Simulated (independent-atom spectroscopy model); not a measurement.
## Dy₂Fe₁₇C: ion backscattering

Material: Dy₂Fe₁₇C, density 8.184 g/cm³ (from a DFT-relaxed cell). Calculated for a thin film: kinematic factor at the mean atomic weight, Rutherford cross section in the laboratory frame with L'Ecuyer screening, area = atoms × cross section. Energy loss, isotope splitting and nuclear resonances are left out, resolution is ideal, and atoms about as light as the ion give no peak.

Conditions: 2 MeV ⁴He ions, scattering angle 120°.

| energy (keV) | assignment | relative intensity | kinematic factor | cross section (b/sr) |
| --- | --- | --- | --- | --- |
| 704 | C | 0.28 | 0.3518 | 0.0725 |
| 1612 | Fe | 100.0 | 0.8062 | 1.54 |
| 1858 | Dy | 75.5 | 0.9288 | 9.89 |
